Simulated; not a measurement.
A decomposition energy, worked out: CaLa2Cl2

These are results of DFT PBE, scalar-relativistic, plane waves, PAW, not measurements. Settings: cutoff 420 eV, Γ-centred meshes spaced at most about 0.3 Å⁻¹, and about 0.25 Å⁻¹ or finer for metals (2π included), Gaussian smearing. No spin polarisation.

The zero of energy is the elements' standard structures at the same level (Cl₂ as a molecule); no fitted shifts are applied.

These are static total energies at zero pressure.

A trial structure of CaLa2Cl2 (reached from: SrMg2As2 type (P-3m1); relaxed: space group P-3m1 (No. 164), a = 4.839 Å, c = 9.114 Å) has a formation energy of -0.924 eV/atom. At its composition the lowest mixture among the elements and 4 reference phases computed alike (others may be missing) consists of these:

```json
{"phase": "La (solid)", "source": "element", "ΔE_f (eV/atom)": "0.000"}
{"phase": "CaCl2 (Pnnm)", "source": "COD", "ΔE_f (eV/atom)": "-2.449"}
```

Q: Write the balanced decomposition and find its energy per atom, per formula unit and per mole of formula units.

A: Balancing Ca, La and Cl gives CaLa2Cl2 → 2 La + CaCl2. The left side holds 5 atoms, and the products take 2/5 (La) and 3/5 (CaCl2) of them. The mixture therefore lies at 2/5 × (0.000) + 3/5 × (-2.449) = -1.469 eV/atom. The reaction energy is -1.469 − (-0.924) = -0.545 eV/atom. Times 5 atoms that is -2.725 eV per CaLa2Cl2, and times 96.485 it is -263 kJ per mole of CaLa2Cl2. Decomposition is downhill, so the trial structure is unstable against this mixture.
